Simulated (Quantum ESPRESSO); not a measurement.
**KNaCl₂ (R-3m) under strain**

```
KNaCl2
1.0
    2.08632     1.20454     6.94949
   -2.08632     1.20454     6.94949
    0.00000    -2.40907     6.94949
K Na Cl
1 1 2
Direct
  0.50000   0.50000   0.50000
  0.00000   0.00000   0.00000
  0.74082   0.74082   0.74082
  0.25918   0.25918   0.25918
```
The cell was made here from a computed Materials Project entry: atoms relaxed in the unchanged cell (PBE without dispersion, pw.x of a modified build of Quantum ESPRESSO, symmetry kept). The parent is KNaCl2 in R-3m; whether this form has been observed was not checked. Stability against distortions was not tested.

The last row's change in full: strained by +2 % along the unique axis and by -1 % across it, atoms relaxed (PBE, pw.x of Quantum ESPRESSO); the other rows go along the same path.

Method: field gradients by a PBE PAW density (pw.x of Quantum ESPRESSO, JTH datasets) with the all-electron reconstruction of Petrilli and co-workers, 30 Ha, k-mesh 6×6×6 through Γ. Values are those of the named site's first atom. Cores are frozen. Against all-electron runs on small test molecules, this scheme's |Vzz| missed by +10 % on K, −3 to −9 % on Cl. Na had no test against all-electron runs.

Unchanged cell: Vzz K (a.u.) = -0.110, Vzz Na (a.u.) = 0.026, Vzz Cl (a.u.) = -0.009.

How do these values move along the path (axial strain (%): -2, -1, +1, +2)?


```
axial strain (%)  Vzz K (a.u.)  Vzz Na (a.u.)  Vzz Cl (a.u.)
----------------  ------------  -------------  -------------
-2                      -0.083          0.034         -0.047
-1                      -0.097          0.030         -0.028
0                       -0.110          0.026         -0.009
+1                      -0.123          0.021          0.011
+2                      -0.138          0.017          0.032
```

As single numbers, gradients under 0.02 a.u. lie near what cutoff and mesh leave (some 0.003 a.u. in our sweeps); these rows share cutoff and mesh counts, so their differences are steadier.
